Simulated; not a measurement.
# CsCl-type RaGa

Level of theory: DFT, PBEsol, scalar-relativistic, no spin polarisation; plane waves to 600 eV with PAW datasets, 8×8×8 k-mesh, Gaussian smearing of 0.05 eV; PAW files: the program's generated set soft_2.

```cif
data_structure
_symmetry_space_group_name_H-M 'Pm-3m'
_symmetry_Int_Tables_number 221
_cell_length_a 4.0982
_cell_length_b 4.0982
_cell_length_c 4.0982
_cell_angle_alpha 90.000
_cell_angle_beta 90.000
_cell_angle_gamma 90.000
_cell_volume 68.83
loop_
_atom_site_label
_atom_site_type_symbol
_atom_site_symmetry_multiplicity
_atom_site_Wyckoff_symbol
_atom_site_fract_x
_atom_site_fract_y
_atom_site_fract_z
_atom_site_occupancy
Ra1 Ra 1 a 0.00000 0.00000 0.00000 1
Ga1 Ga 1 b 0.50000 0.50000 0.50000 1
```

This is a trial structure made by placing the elements on a prototype's sites, so it needn't be the stable form.

The cell above was scaled in volume, its shape and atoms being fixed by the lattice's symmetry. Energies are counted from the cell above.

Cell and atoms are those of this level's equilibrium.

| V (Å³/atom) | ΔE (meV/atom) | P from the stress (GPa) |
| --- | --- | --- |
| 33.038 | 4.64 | 1.17 |
| 33.726 | 1.02 | 0.54 |
| 34.415 | 0.00 | -0.02 |
| 35.103 | 1.24 | -0.50 |
| 35.791 | 4.42 | -0.94 |

Task: Do the energies and the pressures agree? Compare −ΔE/ΔV between neighbouring points (1 meV/Å³ = 0.1602 GPa) with the mean of their pressures.

Result: 
```csv
interval (Å³/atom),−ΔE/ΔV (GPa),mean P (GPa)
33.04 to 33.73,0.8,0.9
33.73 to 34.41,0.2,0.3
34.41 to 35.10,-0.3,-0.3
35.10 to 35.79,-0.7,-0.7
```
They differ by 0.03 GPa at most.

Task: What do the two routes give for V0, B0 and B0′?

Result: A third-order Birch–Murnaghan fit of the energies: V0 = 34.36 Å³/atom, B0 = 26 GPa, B0′ = 6.3. A polynomial of P in ln V, with B = −dP/d ln V at P = 0: V0 = 34.39 Å³/atom, B0 = 26 GPa, B0′ = 5.3. The two B0′ disagree, so these points don't fix it: a third derivative leans on the end points, and mesh and smearing noise enter it strongly.

B0·V0 = 26.4 GPa × 34.36 Å³ = 5.67 eV/atom sets the scale: near the minimum ΔE ≈ ½ B0 V0 x², with x = V/V0 − 1, and a pressure of 0.26 GPa squeezes the volume by about 1 %. At the ends of the curve: x = −3.9 % predicts 4.2 meV/atom and the run gives 4.6; x = +4.2 % predicts 4.9 meV/atom and the run gives 4.4. The curve is steeper than the parabola on the compressed side and flatter on the expanded side: the bulk modulus rises with pressure.

No spin–orbit coupling, a notable omission for heavy elements. The run is a metal.

Time and hardware: 5 of the runs behind this (PBEsol single point; inputs of 2 atoms) took 1.9 to 6.7 s of wall time each (median 2 s), on 4 threads (processor not recorded). The program was a development build.
